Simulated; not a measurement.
Starting cell, VN (rock salt):

```
CELL_PARAMETERS angstrom
      0.00000     2.05846     2.05846
      2.05846     0.00000     2.05846
      2.05846     2.05846     0.00000
ATOMIC_POSITIONS crystal
  N  0.00000 0.00000 0.00000
  V  0.50000 0.50000 0.50000
```

Scan: atom 2 (V, nearest neighbour N at 2.058 Å; its periodic images, 2.9 Å or more away, move with it) is displaced along Cartesian [110], direction (0.707, 0.707, 0.000) in Cartesian axes, by s. The other atoms stay.

All values below come from PBE (plane waves to 420 eV, PAW, scalar-relativistic). k mesh 16×16×16 (Γ-centred), Fermi-Dirac smearing 0.05 eV. The energy includes the smearing's −TS. With partly filled bands, energies and forces of such displacements shift with the k mesh and the smearing. F∥ is the force on the atom along that direction. The PAW data are the program's earlier set. VN is run without spin polarisation. VN was relaxed with its symmetry unable to fall. The zero of ΔE is the undisplaced structure.

Problem. Give the computed ΔE (eV/cell) and F∥ (eV/Å) at s (Å) = -0.410, -0.328, -0.246, -0.164, 0.246, 0.410.

Solution. 
```
s (Å)   ΔE (eV/cell)  F∥ (eV/Å)
------  ------------  ---------
-0.410         0.653      3.623
-0.328         0.392      2.733
-0.246         0.203      1.868
-0.164         0.080      1.111
0.246          0.203     -1.868
0.410          0.653     -3.623
```

(A displaced cell: forces are minus the slopes of the energy, force constants its curvatures, and phonons follow from these.)
